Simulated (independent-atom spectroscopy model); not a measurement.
Zr₄Pt₂N: X-ray fluorescence

Material: Zr₄Pt₂N, density 10.423 g/cm³ (from a DFT-relaxed cell). Calculated with the Sherman equation for a thick sample under monochromatic light: primary fluorescence only, ideal detector. Only a fixed set of main lines is modelled (Kα, Kβ; from Sc Lℓ, Lη, Lα, Lβ1-4,6,15, Lγ1-3; from Gd Mα and Mβ, which are rough), and Siegbahn partners within 80 eV are merged at their weighted mean. Lines under 1 keV or 0.3 % are left out.

Conditions: 17.479 keV photons, incidence 90°, take-off 30° from the surface.

```
energy (keV)  assignment  relative intensity  depth (μm)
       2.050    Pt Mα1,2                 2.4        0.52
       2.127       Pt Mβ                 1.2        0.52
       8.266       Pt Lℓ                 4.2         2.6
       9.362      Pt Lα2                11.2         3.4
       9.443      Pt Lα1               100.0         3.5
       9.975       Pt Lη                 1.9         3.9
      10.840      Pt Lβ6                 1.8         4.5
      10.854      Pt Lβ4                 7.8         4.5
      11.071      Pt Lβ1                86.6         4.7
      11.235      Pt Lβ3                 9.8         4.8
      11.248   Pt Lβ2,15                28.7         4.8
      12.942      Pt Lγ1                14.2         3.9
      13.273      Pt Lγ2                 1.8         4.1
      13.361      Pt Lγ3                 1.9         3.4
```

The depth is the 1/e sampling depth of each line in this geometry.

No peak is listed for Zr, N: its lines are not excited, lie outside the range or fall under the cut.
